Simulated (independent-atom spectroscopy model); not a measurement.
Model calculation of the specular X-ray reflectivity by Parratt recursion with Névot-Croce roughness and Henke factors; no beam divergence or background; θ is the grazing angle of incidence, not 2θ. Photon energy 8047.8 eV (λ = 1.5406 Å).

Question: A film of TaN lies on SrTiO₃ (density 5.12 g/cm³, roughness 0.59 nm). What thickness, density and surface roughness give this curve?

| θ (°) | log₁₀ R |
| --- | --- |
| 0.1 | -0.02 |
| 0.15 | -0.02 |
| 0.2 | -0.03 |
| 0.25 | -0.04 |
| 0.3 | -0.06 |
| 0.35 | -0.09 |
| 0.4 | -0.15 |
| 0.45 | -0.30 |
| 0.5 | -0.80 |
| 0.55 | -1.64 |
| 0.6 | -1.35 |
| 0.65 | -1.38 |
| 0.7 | -1.74 |
| 0.75 | -2.42 |
| 0.8 | -2.48 |
| 0.85 | -2.18 |
| 0.9 | -2.18 |
| 0.95 | -2.42 |
| 1 | -2.94 |
| 1.05 | -3.37 |
| 1.1 | -3.02 |
| 1.15 | -2.85 |
| 1.2 | -2.92 |
| 1.25 | -3.21 |
| 1.3 | -3.75 |
| 1.35 | -3.97 |
| 1.4 | -3.61 |
| 1.45 | -3.48 |
| 1.5 | -3.56 |
| 1.55 | -3.86 |
| 1.6 | -4.39 |
| 1.65 | -4.56 |
| 1.7 | -4.22 |
| 1.75 | -4.09 |
| 1.8 | -4.17 |
| 1.85 | -4.45 |
| 1.9 | -4.95 |
| 1.95 | -5.17 |
| 2 | -4.85 |
| 2.05 | -4.70 |
| 2.1 | -4.77 |
| 2.15 | -5.03 |
| 2.2 | -5.50 |
| 2.25 | -5.79 |
| 2.3 | -5.50 |
| 2.35 | -5.34 |
| 2.4 | -5.38 |
| 2.45 | -5.61 |
| 2.5 | -6.04 |
| 2.55 | -6.41 |

Answer: The curve was made with thickness 14.1 nm, density 12.37 g/cm³ and roughness 0.56 nm. In a fit the fringe spacing fixes the thickness, the fringe contrast, and the critical angle where the film's is the higher one, the density, and the decay at high angle the roughness. Three successive clear minima on this grid, from 1.65° to 2.25°, give λ/(2Δsin θ) ≈ 15 nm without a refraction correction.
